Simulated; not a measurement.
Input, command and steps of a relaxation.

```yaml
crystal:
  lattice:
    - [6.930263, -2.742837, 0.0]
    - [6.930263, 2.742837, 0.0]
    - [0.0, 0.0, 5.589836]
  atoms:
    - { symbol: B, position: [0.304793, 0.695207, 0.65955] }
    - { symbol: B, position: [0.695207, 0.304793, 0.15955] }
    - { symbol: Bi, position: [0.38746, 0.928475, 0.234531] }
    - { symbol: Bi, position: [0.928475, 0.38746, 0.734531] }
    - { symbol: Bi, position: [0.61254, 0.071525, 0.734531] }
    - { symbol: Bi, position: [0.071525, 0.61254, 0.234531] }
    - { symbol: O, position: [0.903464, 0.271358, 0.143948] }
    - { symbol: O, position: [0.271358, 0.903464, 0.643948] }
    - { symbol: O, position: [0.257644, 0.259971, 0.465009] }
    - { symbol: O, position: [0.259971, 0.257644, 0.965009] }
    - { symbol: O, position: [0.740029, 0.742356, 0.465009] }
    - { symbol: O, position: [0.742356, 0.740029, 0.965009] }
    - { symbol: O, position: [0.096536, 0.728642, 0.643948] }
    - { symbol: O, position: [0.728642, 0.096536, 0.143948] }
    - { symbol: O, position: [0.442169, 0.557831, 0.178735] }
    - { symbol: O, position: [0.557831, 0.442169, 0.678735] }
basis:
  ecutwfc: 420
kpoints:
  mp_grid: { grid: [8, 8, 6] }
hamiltonian:
  xc: pbe
scf:
  occupations: { method: gaussian, width: 0.1 }
output:
  forces: true
  stress: true
  eigenvalues: true
relax:
  adjacent_minimum: "off"
  f_tol: 0.01
  max_steps: 40
```

```bash
dft run input.yaml --threads 4 --pin off --max-ram 9216MiB --backend cpu --events-out ev --progress --plain --runs-dir out
```

All numbers below come from DFT PBE, scalar-relativistic, plane waves, PAW.

Of 6 frames 6 are shown, positions in Å and forces in eV/Å; the SCF threshold varies from step to step.

```xyz
16
Lattice="6.9303 -2.7428 0.0000 6.9303 2.7428 0.0000 0.0000 0.0000 5.5898" Properties=species:S:1:pos:R:3:forces:R:3 pbc="T T T" step=1 free_energy_over_end_meV_per_atom=0.31
B     6.9303    1.0708    3.6868    0.0000    0.0241   -0.0193
B     6.9303   -1.0708    0.8919    0.0000   -0.0241   -0.0193
Bi    9.1198    1.4839    1.3110    0.0594   -0.0092    0.0385
Bi    9.1198   -1.4839    4.1059    0.0594    0.0092    0.0385
Bi    4.7408   -1.4839    4.1059   -0.0594    0.0092    0.0385
Bi    4.7408    1.4839    1.3110   -0.0594   -0.0092    0.0385
O     8.1418   -1.7338    0.8046   -0.1203    0.0757    0.0140
O     8.1418    1.7338    3.5996   -0.1203   -0.0757    0.0140
O     3.5872    0.0064    2.5993    0.0122    0.0172   -0.0618
O     3.5872   -0.0064    5.3942    0.0122   -0.0172   -0.0618
O    10.2733    0.0064    2.5993   -0.0122    0.0172   -0.0618
O    10.2733   -0.0064    5.3942   -0.0122   -0.0172   -0.0618
O     5.7187    1.7338    3.5996    0.1203   -0.0757    0.0140
O     5.7187   -1.7338    0.8046    0.1203    0.0757    0.0140
O     6.9303    0.3172    0.9991    0.0000   -0.1213    0.0377
O     6.9303   -0.3172    3.7940    0.0000    0.1213    0.0377
16
Lattice="6.9303 -2.7428 0.0000 6.9303 2.7428 0.0000 0.0000 0.0000 5.5898" Properties=species:S:1:pos:R:3:forces:R:3 pbc="T T T" step=2 free_energy_over_end_meV_per_atom=0.09
B     6.9303    1.0705    3.6899    0.0000   -0.0124    0.0249
B     6.9303   -1.0705    0.8950    0.0000    0.0124    0.0249
Bi    9.1251    1.4857    1.3049   -0.0631   -0.0134    0.0282
Bi    9.1251   -1.4857    4.0998   -0.0631    0.0134    0.0282
Bi    4.7354   -1.4857    4.0998    0.0631    0.0134    0.0282
Bi    4.7354    1.4857    1.3049    0.0631   -0.0134    0.0282
O     8.1405   -1.7311    0.8027   -0.0263    0.0248   -0.0060
O     8.1405    1.7311    3.5976   -0.0263   -0.0248   -0.0060
O     3.5904    0.0077    2.5866   -0.0037    0.0009   -0.0224
O     3.5904   -0.0077    5.3815   -0.0037   -0.0009   -0.0224
O    10.2701    0.0077    2.5866    0.0037    0.0009   -0.0224
O    10.2701   -0.0077    5.3815    0.0037   -0.0009   -0.0224
O     5.7200    1.7311    3.5976    0.0263   -0.0248   -0.0060
O     5.7200   -1.7311    0.8027    0.0263    0.0248   -0.0060
O     6.9303    0.3132    1.0377    0.0000   -0.0798   -0.0248
O     6.9303   -0.3132    3.8326    0.0000    0.0798   -0.0248
16
Lattice="6.9303 -2.7428 0.0000 6.9303 2.7428 0.0000 0.0000 0.0000 5.5898" Properties=species:S:1:pos:R:3:forces:R:3 pbc="T T T" step=3 free_energy_over_end_meV_per_atom=0.08
B     6.9303    1.0753    3.6992    0.0000   -0.0238   -0.1046
B     6.9303   -1.0753    0.9043    0.0000    0.0238   -0.1046
Bi    9.1217    1.4834    1.3042   -0.0066   -0.0050    0.0233
Bi    9.1217   -1.4834    4.0991   -0.0066    0.0050    0.0233
Bi    4.7388   -1.4834    4.0991    0.0066    0.0050    0.0233
Bi    4.7388    1.4834    1.3042    0.0066   -0.0050    0.0233
O     8.1400   -1.7339    0.8020   -0.0069    0.0066    0.0340
O     8.1400    1.7339    3.5969   -0.0069   -0.0066    0.0340
O     3.5885    0.0076    2.5828    0.0028    0.0018   -0.0093
O     3.5885   -0.0076    5.3777    0.0028   -0.0018   -0.0093
O    10.2720    0.0076    2.5828   -0.0028    0.0018   -0.0093
O    10.2720   -0.0076    5.3777   -0.0028   -0.0018   -0.0093
O     5.7205    1.7339    3.5969    0.0069   -0.0066    0.0340
O     5.7205   -1.7339    0.8020    0.0069    0.0066    0.0340
O     6.9303    0.3082    1.0387    0.0000   -0.0464    0.0085
O     6.9303   -0.3082    3.8336    0.0000    0.0464    0.0085
16
Lattice="6.9303 -2.7428 0.0000 6.9303 2.7428 0.0000 0.0000 0.0000 5.5898" Properties=species:S:1:pos:R:3:forces:R:3 pbc="T T T" step=4 free_energy_over_end_meV_per_atom=0.03
B     6.9303    1.0759    3.6911    0.0000   -0.0044    0.0160
B     6.9303   -1.0759    0.8962    0.0000    0.0044    0.0160
Bi    9.1200    1.4824    1.3070    0.0311   -0.0015    0.0159
Bi    9.1200   -1.4824    4.1019    0.0311    0.0015    0.0159
Bi    4.7405   -1.4824    4.1019   -0.0311    0.0015    0.0159
Bi    4.7405    1.4824    1.3070   -0.0311   -0.0015    0.0159
O     8.1402   -1.7355    0.8035   -0.0144    0.0182   -0.0104
O     8.1402    1.7355    3.5984   -0.0144   -0.0182   -0.0104
O     3.5876    0.0075    2.5846    0.0070    0.0045   -0.0095
O     3.5876   -0.0075    5.3795    0.0070   -0.0045   -0.0095
O    10.2729    0.0075    2.5846   -0.0070    0.0045   -0.0095
O    10.2729   -0.0075    5.3795   -0.0070   -0.0045   -0.0095
O     5.7203    1.7355    3.5984    0.0144   -0.0182   -0.0104
O     5.7203   -1.7355    0.8035    0.0144    0.0182   -0.0104
O     6.9303    0.3069    1.0345    0.0000   -0.0276   -0.0070
O     6.9303   -0.3069    3.8294    0.0000    0.0276   -0.0070
16
Lattice="6.9303 -2.7428 0.0000 6.9303 2.7428 0.0000 0.0000 0.0000 5.5898" Properties=species:S:1:pos:R:3:forces:R:3 pbc="T T T" step=5 free_energy_over_end_meV_per_atom=0.00
B     6.9303    1.0742    3.6898    0.0000   -0.0137    0.0016
B     6.9303   -1.0742    0.8949    0.0000    0.0137    0.0016
Bi    9.1213    1.4829    1.3110    0.0010   -0.0041    0.0023
Bi    9.1213   -1.4829    4.1059    0.0010    0.0041    0.0023
Bi    4.7392   -1.4829    4.1059   -0.0010    0.0041    0.0023
Bi    4.7392    1.4829    1.3110   -0.0010   -0.0041    0.0023
O     8.1401   -1.7329    0.8005    0.0017   -0.0062   -0.0030
O     8.1401    1.7329    3.5954    0.0017    0.0062   -0.0030
O     3.5889    0.0081    2.5849   -0.0002   -0.0008   -0.0006
O     3.5889   -0.0081    5.3798   -0.0002    0.0008   -0.0006
O    10.2716    0.0081    2.5849    0.0002   -0.0008   -0.0006
O    10.2716   -0.0081    5.3798    0.0002    0.0008   -0.0006
O     5.7204    1.7329    3.5954   -0.0017    0.0062   -0.0030
O     5.7204   -1.7329    0.8005   -0.0017   -0.0062   -0.0030
O     6.9303    0.3077    1.0333    0.0000    0.0017    0.0011
O     6.9303   -0.3077    3.8282    0.0000   -0.0017    0.0011
16
Lattice="6.9303 -2.7428 0.0000 6.9303 2.7428 0.0000 0.0000 0.0000 5.5898" Properties=species:S:1:pos:R:3:forces:R:3 pbc="T T T" step=6 free_energy_over_end_meV_per_atom=0.00
B     6.9303    1.0736    3.6889    0.0000    0.0008   -0.0007
B     6.9303   -1.0736    0.8940    0.0000   -0.0008   -0.0007
Bi    9.1213    1.4822    1.3124    0.0001    0.0001    0.0002
Bi    9.1213   -1.4822    4.1073    0.0001   -0.0001    0.0002
Bi    4.7392   -1.4822    4.1073   -0.0001   -0.0001    0.0002
Bi    4.7392    1.4822    1.3124   -0.0001    0.0001    0.0002
O     8.1397   -1.7332    0.7986    0.0003    0.0025    0.0006
O     8.1397    1.7332    3.5935    0.0003   -0.0025    0.0006
O     3.5891    0.0076    2.5853    0.0005    0.0002   -0.0002
O     3.5891   -0.0076    5.3802    0.0005   -0.0002   -0.0002
O    10.2714    0.0076    2.5853   -0.0005    0.0002   -0.0002
O    10.2714   -0.0076    5.3802   -0.0005   -0.0002   -0.0002
O     5.7208    1.7332    3.5935   -0.0003   -0.0025    0.0006
O     5.7208   -1.7332    0.7986   -0.0003    0.0025    0.0006
O     6.9303    0.3080    1.0342    0.0000   -0.0023   -0.0005
O     6.9303   -0.3080    3.8292    0.0000    0.0023   -0.0005
```

The run took 3 min on 4 threads of Arm Neoverse V2 (shared host), peak memory 1.4 GiB.

Spin–orbit coupling is left out, which can shift energies with elements as heavy as these.